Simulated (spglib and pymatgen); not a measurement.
Data:

```yaml
crystal:
  lattice:
    - [4.10459, 0.00000, 0.00000]
    - [0.00000, 4.10459, 0.00000]
    - [0.00000, 0.00000, 4.10459]
  atoms:
    - { symbol: Rb, position: [0.50000, 0.50000, 0.50000] }
    - { symbol: Au, position: [0.00000, 0.00000, 0.00000] }
```

Q: What is the symmetry of this crystal? Give space group, standard cell and sites.

A: Cubic, point group m-3m, Pearson symbol cP2, CsCl type structure; the primitive cell holds 2 atoms. Sites, in one of the equivalent choices of origin:

Space group Pm-3m (No. 221); a = b = c = 4.105 Å, α = β = γ = 90.00°

```
atom  site  symmetry       x       y       z
----  ----  --------  ------  ------  ------
Rb      1b      m-3m  0.5000  0.5000  0.5000
Au      1a      m-3m  0.0000  0.0000  0.0000
```

Structure: Materials Project mp-30373, relaxed with DFT. By spglib and pymatgen, symprec 0.01 Å.
